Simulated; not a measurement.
RbHO:
Space group P2₁/m (No. 11); a = 4.1468 Å, b = 4.1189 Å, c = 5.9581 Å, α = 90.00°, β = 104.42°, γ = 90.00°

| atom | site | symmetry | x | y | z |
|---|---|---|---|---|---|
| Rb | 2e | m | 0.1743 | 0.2500 | 0.2899 |
| H | 2e | m | 0.5252 | 0.7500 | 0.0781 |
| O | 2e | m | 0.3255 | 0.2500 | 0.7672 |

Relaxed with PBEsol.

Problem. Which orbitals make up the states near the band edges in DFT-PBEsol with PAW potentials?

Solution. Top 1 eV of the valence band: O 2p 94 %. Bottom 1 eV of the conduction band: Rb 5s 62 %, O 2s 14 %, O 2p 8 %, H 1s 7 %, Rb 4s 6 %. Projections are on Löwdin-orthogonalised atomic valence shells; empty p or d shells of many metals are not among them.

Problem. Tabulate the density of states.

Solution. States/eV per cell of 6 atoms, in 0.25 eV bins, energy from the valence-band maximum.

| E (eV) | total | O 2p | Rb 5s | H 1s |
|---|---|---|---|---|
| -7.85 | 0.00 | 0.00 | 0.00 | 0.00 |
| -7.60 | 0.00 | 0.00 | 0.00 | 0.00 |
| -7.35 | 0.00 | 0.00 | 0.00 | 0.00 |
| -7.10 | 0.00 | 0.00 | 0.00 | 0.00 |
| -6.85 | 0.00 | 0.00 | 0.00 | 0.00 |
| -6.60 | 0.00 | 0.00 | 0.00 | 0.00 |
| -6.35 | 0.00 | 0.00 | 0.00 | 0.00 |
| -6.10 | 0.00 | 0.00 | 0.00 | 0.00 |
| -5.85 | 0.00 | 0.00 | 0.00 | 0.00 |
| -5.60 | 0.00 | 0.00 | 0.00 | 0.00 |
| -5.35 | 0.00 | 0.00 | 0.00 | 0.00 |
| -5.10 | 0.00 | 0.00 | 0.00 | 0.00 |
| -4.85 | 0.00 | 0.00 | 0.00 | 0.00 |
| -4.60 | 0.33 | 0.22 | 0.00 | 0.05 |
| -4.35 | 3.94 | 2.59 | 0.03 | 0.62 |
| -4.10 | 4.90 | 3.26 | 0.05 | 0.73 |
| -3.85 | 6.29 | 4.39 | 0.14 | 0.82 |
| -3.60 | 0.53 | 0.38 | 0.01 | 0.07 |
| -3.35 | 0.00 | 0.00 | 0.00 | 0.00 |
| -3.10 | 0.00 | 0.00 | 0.00 | 0.00 |
| -2.85 | 0.00 | 0.00 | 0.00 | 0.00 |
| -2.60 | 0.00 | 0.00 | 0.00 | 0.00 |
| -2.35 | 0.00 | 0.00 | 0.00 | 0.00 |
| -2.10 | 0.00 | 0.00 | 0.00 | 0.00 |
| -1.85 | 0.00 | 0.00 | 0.00 | 0.00 |
| -1.60 | 0.00 | 0.00 | 0.00 | 0.00 |
| -1.35 | 0.00 | 0.00 | 0.00 | 0.00 |
| -1.10 | 0.24 | 0.20 | 0.04 | 0.00 |
| -0.85 | 5.61 | 5.06 | 0.33 | 0.01 |
| -0.60 | 11.63 | 10.85 | 0.27 | 0.02 |
| -0.35 | 12.19 | 11.56 | 0.08 | 0.02 |
| -0.10 | 2.32 | 2.23 | 0.01 | 0.00 |
| 0.15 | 0.00 | 0.00 | 0.00 | 0.00 |
| 0.40 | 0.00 | 0.00 | 0.00 | 0.00 |
| 0.65 | 0.00 | 0.00 | 0.00 | 0.00 |
| 0.90 | 0.00 | 0.00 | 0.00 | 0.00 |
| 1.15 | 0.00 | 0.00 | 0.00 | 0.00 |
| 1.40 | 0.00 | 0.00 | 0.00 | 0.00 |
| 1.65 | 0.00 | 0.00 | 0.00 | 0.00 |
| 1.90 | 0.00 | 0.00 | 0.00 | 0.00 |
| 2.15 | 0.00 | 0.00 | 0.00 | 0.00 |
| 2.40 | 0.00 | 0.00 | 0.00 | 0.00 |
| 2.65 | 0.00 | 0.00 | 0.00 | 0.00 |
| 2.90 | 0.00 | 0.00 | 0.00 | 0.00 |
| 3.15 | 0.00 | 0.00 | 0.00 | 0.00 |
| 3.40 | 0.06 | 0.00 | 0.04 | 0.00 |
| 3.65 | 0.14 | 0.01 | 0.09 | 0.01 |
| 3.90 | 0.21 | 0.02 | 0.13 | 0.01 |
| 4.15 | 0.29 | 0.03 | 0.18 | 0.02 |
| 4.40 | 0.38 | 0.04 | 0.22 | 0.04 |
| 4.65 | 0.53 | 0.06 | 0.30 | 0.06 |
| 4.90 | 0.69 | 0.09 | 0.37 | 0.09 |
| 5.15 | 0.90 | 0.12 | 0.42 | 0.15 |
| 5.40 | 2.29 | 0.26 | 0.48 | 0.49 |
| 5.65 | 2.82 | 0.28 | 0.45 | 0.57 |
| 5.90 | 2.60 | 0.20 | 0.49 | 0.38 |
| 6.15 | 3.35 | 0.24 | 0.74 | 0.39 |
| 6.40 | 3.35 | 0.23 | 0.97 | 0.33 |
| 6.65 | 5.23 | 0.27 | 1.33 | 0.49 |
| 6.90 | 4.55 | 0.22 | 1.12 | 0.43 |
| 7.15 | 3.55 | 0.16 | 0.86 | 0.36 |
| 7.40 | 1.12 | 0.05 | 0.24 | 0.11 |
| 7.65 | 1.04 | 0.03 | 0.09 | 0.10 |
| 7.90 | 2.15 | 0.07 | 0.10 | 0.19 |

Space group P2_1/m. The first step of the workflow began from a Materials Project structure, measured or hypothetical; the Crystallography Open Database copy checked does not list it. Whether it is the stable phase at ambient conditions was not checked. Symmetry was held in the PBEsol relaxation; whether a distortion lowers the energy is not shown. Scalar-relativistic: spin–orbit coupling is off unless named, which matters more the heavier the elements.

Potentials: the later of the program's two PAW sets.
